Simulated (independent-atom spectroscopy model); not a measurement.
## TiCo₂: photoelectron survey

Material: TiCo₂, density 7.308 g/cm³ (from a cell in the Crystallography Open Database). Simulated survey. Each area is atoms × Dirac-Hartree-Slater cross section × dipole angular factor (unpolarised light) × TPP-2M mean free path, with flat transmission and tabulated elemental binding energies, so there are no chemical shifts. The TPP-2M gap parameter is set to 0, which shortens the paths if the solid is an insulator. At this photon energy non-dipole terms are ignored and TPP-2M is extrapolated. Listed are full shells bound by more than 14 eV, with kinetic energy above 150 eV and area above 1 % of the strongest (a doublet is listed only if both partners pass the cuts on binding and kinetic energy, and then whole if its stronger partner passes 1 %); Auger lines and the 2s levels of N, O and F are left out, and shallow levels are bands in real solids.

Conditions: photon energy 5414.7 eV, 90° between source and analyser.

Peaks as binding energy (eV) (assignment, relative intensity): 32.6 (Ti 3p, 2.0), 58.7 (Ti 3s, 4.2), 58.9 (Co 3p3/2, 8.4), 59.9 (Co 3p1/2, 4.5), 101.0 (Co 3s, 16.7), 453.8 (Ti 2p3/2, 10.5), 460.2 (Ti 2p1/2, 5.6), 560.9 (Ti 2s, 28.4), 778.1 (Co 2p3/2, 60.9), 793.2 (Co 2p1/2, 32.4), 925.1 (Co 2s, 100.0), 4966.0 (Ti 1s, 68.9).

Problem. How do the shares of the listed intensity compare with the atomic fractions?

Solution. Co: 65.1 % of the intensity, 66.7 % of the atoms; Ti: 34.9 % of the intensity, 33.3 % of the atoms. Subshell cross sections and mean free paths differ from peak to peak.
